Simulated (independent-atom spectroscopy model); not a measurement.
# Ion backscattering of LuCo₄B

Material: LuCo₄B, density 9.792 g/cm³ (from a DFT-relaxed cell). Calculated for a thin film: kinematic factor at the mean atomic weight, Rutherford cross section in the laboratory frame with L'Ecuyer screening, area = atoms × cross section. Energy loss, isotope splitting and nuclear resonances are left out, resolution is ideal, and atoms about as light as the ion give no peak.

Input settings:

```yaml
task: "rbs"
elements: ["Lu", "Co", "B"]
counts: [1, 4, 1]
density: 9.792   # g/cm^3
ion: "Li"
ion_energy: 3.0   # MeV
scattering_angle: 170   # deg
```

Conditions: 3 MeV ⁷Li ions, scattering angle 170°.

```
energy (keV)  assignment  relative intensity  kinematic factor  cross section (b/sr)
         139           B                0.17            0.0462                0.0112
        1866          Co                57.0            0.6220                 0.929
        2558          Lu               100.0            0.8528                  6.51
```

Q: How do the shares of the listed intensity compare with the atomic fractions?

A: Lu: 63.6 % of the intensity, 16.7 % of the atoms; Co: 36.3 % of the intensity, 66.7 % of the atoms; B: 0.1 % of the intensity, 16.7 % of the atoms. The Rutherford cross section grows roughly as Z².
